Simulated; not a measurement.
**HgPd: competing structures**

These are results of DFT PBE, scalar-relativistic, plane waves, PAW, not measurements. Settings: cutoff 420 eV, Γ-centred meshes spaced at most about 0.3 Å⁻¹, and about 0.25 Å⁻¹ or finer for metals (2π included), Gaussian smearing. No spin polarisation.

Energies over the elements count from the elements' standard structures at the same level, with no fitted energy shifts. The references include crystalline Hg.

Temperature and zero-point effects are left out. Larger cells and other orderings weren't all tried, so the list isn't exhaustive. The k mesh leaves some 4 meV/atom of noise in the energy of each metallic cell. Spin–orbit coupling, which can matter for Hg, is left out.

Invented guesses and database cells were relaxed alike, and ends that match in structure were merged. ΔE counts from the first row. Coordination counts all near atoms (those within 1.25 times the shortest distance at each site; a plus sign parts nearer from farther groups; a slash parts the counts of unlike sites). The ends were matched against large subsets of the Crystallography Open Database and the Materials Project, so a missing match doesn't prove that a structure is unreported.

| # | reached from | type and space group | atoms | Å³/atom | coordination | ΔE (meV/atom) | gap on mesh (eV) | in databases |
| --- | --- | --- | --- | --- | --- | --- | --- | --- |
| 1 | a cell as deposited in COD | CuAu (L1_0), P4/mmm (No. 123) | 2 | 18.0 | Hg 12, Pd 12 | 0 | 0.00 | COD |
| 2 | AuCd (B19) type (Pmma), changed on relaxing | tetragonally distorted caesium chloride, P4/mmm (No. 123) | 2 | 18.0 | Hg 10+4, Pd 10+4 | 9 | 0.00 | loose match only |
| 3 | a cell proposed by chemical analogy | CuPt (L1_1), R-3m (No. 166) | 2 | 18.8 | Hg 6+6, Pd 6+6 | 71 | 0.00 | no match |
| 4 | a Materials Project cell | FeSi (B20), P2_13 (No. 198) | 8 | 18.7 | Hg 7+6, Pd 7+6 | 71 | 0.00 | Materials Project |
| 5 | a relaxed cell, shaken at random and relaxed again | I4_1/amd (No. 141) | 4 | 18.1 | Hg 12, Pd 12 | 79 | 0.00 | no match |
| 6 | TiSe type (P6_3/mmc) | P6_3/mmc (No. 194) | 4 | 18.7 | Hg 6+6, Pd 6+6 | 93 | 0.00 | no match |
| 7 | AgPt type (P-6m2) | P-6m2 (No. 187) | 2 | 18.6 | Hg 6+6, Pd 6+6 | 99 | 0.00 | no match |
| 8 | NaTl (B32) type (Fd-3m) | NaTl (B32), Fd-3m (No. 227) | 4 | 18.1 | Hg 8+6, Pd 8+6 | 141 | 0.00 | no match |
| 9 | CoSn type (P6/mmm) | CoSn, P6/mmm (No. 191) | 6 | 22.0 | Hg 10, Pd 6/6+3 | 357 | 0.00 | no match |

The lowest: Space group P4/mmm (No. 123), tetragonal, a = 3.069 Å, c = 3.820 Å. Around Hg lie 8 Pd at 2.89 Å and 4 Hg at 3.07 Å; Pd has 8 Hg at 2.89 Å and 4 Pd at 3.07 Å. Its energy over the elements is −0.18 eV/atom. It is a structure that the Crystallography Open Database (COD) lists.

Space group P4/mmm (No. 123). a = 3.069 Å, b = 3.069 Å, c = 3.820 Å, α = 90.00°, β = 90.00°, γ = 90.00°
```json
{"atom": "Hg", "site": "1b", "symmetry": "4/mmm", "x": "0.0000", "y": "0.0000", "z": "0.5000"}
{"atom": "Pd", "site": "1c", "symmetry": "4/mmm", "x": "0.5000", "y": "0.5000", "z": "0.0000"}
```

The second: Space group P4/mmm (No. 123), tetragonal, a = 3.423 Å, c = 3.078 Å. Hg is surrounded by 8 Pd at 2.87 Å, 2 Hg at 3.08 Å and 4 Hg at 3.42 Å; around Pd lie 8 Hg at 2.87 Å, 2 Pd at 3.08 Å and 4 Pd at 3.42 Å. Counting all near atoms, the first has Hg 12, Pd 12 and the second has Hg 10+4, Pd 10+4. Cells relaxed within their symmetry can be saddle points. Some structure types and database cells were kept out of the candidates from the start, so a known form may be missing.
